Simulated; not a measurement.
**A decomposition energy, worked out: BiAs4Se**

All numbers below come from an electronic-structure code, DFT PBE, scalar-relativistic, plane waves, PAW. All cells share a 420 eV cutoff and Γ-centred k meshes spaced at most about 0.3 Å⁻¹ (about 0.25 or finer for metals, 2π included). No spin polarisation.

Energies over the elements count from the elements' standard structures at the same level, with no fitted energy shifts.

All energies are static (0 K, no zero-point motion). Weakly bound directions are ill-defined at this level, which has no dispersion term (Bi2Se3 R-3m). Spin–orbit coupling, which can matter for Bi, is left out. In BiAs4Se P4/mmm an odd number of electrons in the primitive cell allows no gap without spin; a larger cell or a magnetic state could open one. The reference forms of As and Se are held partly by dispersion forces, which this level lacks.

A trial structure of BiAs4Se (reached from: NaErF4 type (P4/mmm); relaxed: space group P4/mmm (No. 123), a = 3.877 Å, c = 9.726 Å) has a formation energy of 0.338 eV/atom. At its composition the lowest mixture among the elements and 12 reference phases computed alike (others may be missing) consists of these:

```json
{"phase": "Bi (solid)", "source": "element", "ΔE_f (eV/atom)": "0.000"}
{"phase": "As (solid)", "source": "element", "ΔE_f (eV/atom)": "-0.001"}
{"phase": "Bi2Se3 (R-3m)", "source": "Materials Project", "ΔE_f (eV/atom)": "-0.392"}
```

The lowest database cell of As (-0.001) lies slightly below the reference, hence the non-zero entry.

**Question.** Write the balanced decomposition and find its energy per atom, per formula unit and per mole of formula units.

**Answer.** Balancing Bi, As and Se gives 3 BiAs4Se → Bi + 12 As + Bi2Se3. The left side holds 18 atoms, and the products take 1/18 (Bi), 12/18 (As) and 5/18 (Bi2Se3) of them. The mixture therefore lies at 1/18 × (0.000) + 12/18 × (-0.001) + 5/18 × (-0.392) = -0.110 eV/atom. The reaction energy is -0.110 − (0.338) = -0.448 eV/atom. Times 6 atoms that is -2.688 eV per BiAs4Se, and times 96.485 it is -259 kJ per mole of BiAs4Se. Decomposition is downhill, so the trial structure is unstable against this mixture.
